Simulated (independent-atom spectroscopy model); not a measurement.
# Microprobe k-ratios of KZnBH₄Cl₂

Material: KZnBH₄Cl₂, density 1.882 g/cm³ (from a DFT-relaxed cell). Simulated microprobe data: single-scattering Monte Carlo (8000 tracks, Dirac elastic cross sections, Joy-Luo stopping), k-ratios against notional pure-element standards, absorption on the way out, no fluorescence or Coster-Kronig feeding. H to Be give no line. Absorption of lines under 1 keV comes from tables that are poor there, so their k-ratios are uncertain by tens of per cent; lines near an edge of the matrix are ill-defined too.

Beam 15 keV at normal incidence, take-off angle 40°.

| line | mass share (%) | k-ratio | k / mass fraction | escaping fraction | mean depth (nm) |
| --- | --- | --- | --- | --- | --- |
| K Kα | 20.6 | 0.179 | 0.87 | 0.85 | 830 |
| Zn Kα | 34.4 | 0.298 | 0.87 | 0.99 | 520 |
| B Kα | 5.7 | 0.0176 | 0.31 | 0.08 | 1000 |
| Cl Kα | 37.3 | 0.336 | 0.90 | 0.87 | 860 |

Run: 0.69 s of CPU time on 1 thread of Intel(R) Xeon(R) Processor @ 2.60GHz (shared host), peak memory 0.87 GiB. The time includes the standards where they had not yet been cached.
